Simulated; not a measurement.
# AcO in the antiNiAs structure

Computed with an electronic-structure code (plane waves, PAW, 600 eV cutoff): PBEsol, scalar-relativistic, no spin polarisation, Γ-centred 10×10×6 mesh, 0.05 eV Gaussian smearing. The datasets are the program's generated set soft_2.

```
Ac O
1.0
     3.78015    0.00000    0.00000
    -1.89007    3.27370    0.00000
     0.00000    0.00000    6.20360
Ac O
2 2
Direct
  0.33333 0.66667 0.25000
  0.66667 0.33333 0.75000
  0.00000 0.00000 0.00000
  0.00000 0.00000 0.50000
```

The structure was built from a prototype; whether the compound forms in it isn't claimed.

The run above is the reference. The same cell was run again with other input settings; several of them aren't fit for production, so the rows show the settings' effect and aren't properties of the material.

```tsv
keys changed	outcome	ΔE (meV/atom)	P (GPa)	gap on the mesh (eV)	cell moment (μB)	largest force component (eV/Å)	SCF iterations	rough core-seconds	new warnings
none (reference)	converged	0.0	-0.1	metal	–	0.000	–	–	–
scf.algorithm: "density_mixing"	converged	0.0	-0.1	metal	–	0.000	8	10	–
scf.algorithm: "density_mixing"; crystal.symmetry: {"detect": false}	converged	0.0	-0.1	metal	–	0.000	8	60	–
```

These changes also left energy (to 0.1 meV/atom), pressure, gap, moment and forces as in the reference: scf.algorithm: "direct_min".

ΔE is the energy with the smearing extrapolated to zero. It is left out where the change alters the Hamiltonian or the spin treatment. The varied runs start from atomic densities (corrected by the program's trained start where that serves), with the default search for lower states unless a row changes it.

**Question.** What happens with these changes: scf.occupations.method: "gaussian" → "fermi_dirac"?

**Answer.** outcome converged, ΔE (meV/atom) -0.6, P (GPa) 0.0, gap on the mesh (eV) metal, largest force component (eV/Å) 0.000, SCF iterations 8, rough core-seconds 8.

Changing scf.algorithm only steers the path to self-consistency, so the energy stays within 0.5 meV/atom.

1 further run (cut off, refused for memory, with changed atoms or starts, or in doubt) is left out.

Of the reference: These numbers lack spin–orbit coupling.

Hardware used for the timed runs behind this: 4 threads of Intel Xeon 6975P-C (Granite Rapids). The hosts were shared, and the program was a development build.
